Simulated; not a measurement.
Ni3Pt:
```
CELL_PARAMETERS angstrom
      3.62324     0.00000     0.00000
      0.00000     3.62324     0.00000
      0.00000     0.00000     3.62324
ATOMIC_POSITIONS crystal
  Ni 0.50000 0.00000 0.50000
  Ni 0.00000 0.50000 0.50000
  Ni 0.50000 0.50000 0.00000
  Pt 0.00000 0.00000 0.00000
```
The run started spin-polarised and ended ferromagnetic.

Relaxed with r²SCAN. Special points in fractions of this cell's reciprocal vectors: Γ (0.000, 0.000, 0.000); X (0.000, 0.500, 0.000); M (0.500, 0.500, 0.000); R (0.500, 0.500, 0.500).

Problem. List the band energies nearest the Fermi level at these points for DFT-r²SCAN with PAW potentials.

Solution. In eV from the Fermi level; about four levels below and three above (degenerate sets whole), none deeper than 8.9 eV; … stands for higher levels left out; points with the same levels are listed once.

```csv
k,below,above
Γ ↑,-0.69 -0.69 -0.40 -0.40 -0.40,2.20 2.20 2.20
X ↑,-1.53 -1.24 -1.19 -0.44,7.50 7.50 8.59 8.59
M ↑,-2.22 -2.22 -2.05 -1.88 -1.88,0.29 0.29 0.82
R ↑,-0.68 -0.40 -0.40 -0.40,4.29 …
Γ ↓,-1.84 -1.84 -1.84 -1.00 -1.00 -0.39,0.07 0.07 0.39 0.39 0.39
X ↓,-0.70 -0.70 -0.61 -0.53,0.39 1.01 7.76 7.76
M ↓,-0.60 -0.60 -0.52 -0.47,1.28 1.28 1.93
R ↓,-0.95 -0.57 -0.57 -0.57,0.01 0.01 0.01
```

Space group Pm-3m (Cu3Au type). The first step of the workflow began from a Materials Project structure, measured or hypothetical; the Crystallography Open Database copy checked does not list it. With Ni and Pt taken as one species the cell has the higher symmetry Fm-3m, so it may be an ordered model of a mixed-site phase. Its standing as an ambient phase is unchecked. The r²SCAN relaxation kept the symmetry of its start; whether a distortion lowers the energy is not shown. The final state is ferromagnetic, chosen from 4 collinear starts compared on coarse meshes (ties went to the first, and starts can fall back to one state), not a proven ground state. Other orbital occupations within this spin state were not tried. For itinerant 3d metals, meta-GGAs of the SCAN family and hybrids are commonly reported to give too large moments. Spin–orbit coupling is left out wherever it is not named.

Potentials: the later of the program's two PAW sets.
